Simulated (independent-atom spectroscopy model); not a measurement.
Calculated thin-foil intensities (RBEB ionisation, xraylib yields and rates) for an ideal detector. Only a fixed set of main lines is modelled (Kα, Kβ; from Sc Lℓ, Lη, Lα, Lβ1-4,6,15, Lγ1-3; from Gd Mα and Mβ, which are rough), and Siegbahn partners within 80 eV are merged at their weighted mean. Lines under 0.5 % are left out. Conditions: 120 keV beam, spectrum up to 20 keV.

**Question.** Every element of the compound shows at least one peak. Which elements are present, and in what ratio?

| energy (keV) | relative intensity |
| --- | --- |
| 0.395 | 6.1 |
| 0.401 | 2.2 |
| 0.452 | 14.8 |
| 0.458 | 5.5 |
| 0.525 | 100.0 |
| 0.529 | 2.0 |
| 1.582 | 2.6 |
| 1.649 | 0.98 |
| 1.806 | 66.1 |
| 1.872 | 28.4 |
| 1.943 | 3.9 |
| 4.509 | 62.9 |
| 4.932 | 8.2 |
| 14.142 | 33.4 |
| 15.832 | 5.3 |
| 16.085 | 0.68 |

In this model the signal per atom, relative to the largest, is 0.951 for the peak at 4.509, 0.504 for the peak at 0.525, 1.00 for the peak at 1.806.

**Answer.** SrTiO₃. Assignments: 0.395 Ti Lℓ, 0.401 Ti Lη, 0.452 Ti Lα1,2, 0.458 Ti Lβ1, 0.525 O Kα1,2, 0.529 Ti Lβ3,4, 1.582 Sr Lℓ, 1.649 Sr Lη, 1.806 Sr Lα1,2, 1.872 Sr Lβ1, 1.943 Sr Lβ3,4, 4.509 Ti Kα1,2, 4.932 Ti Kβ1,3, 14.142 Sr Kα1,2, 15.832 Sr Kβ1,3, 16.085 Sr Kβ2. Intensity over signal per atom gives Ti 62.9/0.951 ≈ 66, O 100.0/0.504 ≈ 200, Sr 66.1/1.00 ≈ 66, in the ratio 1 : 3 : 1.
